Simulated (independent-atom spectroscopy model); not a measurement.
**Microprobe k-ratios of LuAl₂**

Material: LuAl₂, density 6.63 g/cm³ (from a DFT-relaxed cell). k-ratios are calculated against notional pure-element standards by Monte Carlo with 8000 tracks; absorption is included, secondary fluorescence is not, and H to Be give no line.

Input settings:

```yaml
task: "epma"
elements: ["Lu", "Al"]
counts: [1, 2]
density: 6.63   # g/cm^3
beam_energy: 20.0   # keV
take_off_angle: 40   # deg
```

Beam 20 keV at normal incidence, take-off angle 40°.

| line | mass share (%) | k-ratio | k / mass fraction | escaping fraction | mean depth (nm) |
| --- | --- | --- | --- | --- | --- |
| Lu Lα | 76.4 | 0.701 | 0.92 | 0.95 | 330 |
| Al Kα | 23.6 | 0.209 | 0.89 | 0.61 | 450 |

Run: 0.73 s of CPU time on 1 thread of Intel(R) Xeon(R) Processor @ 2.60GHz (shared host), peak memory 0.87 GiB. The time includes the standards where they had not yet been cached.
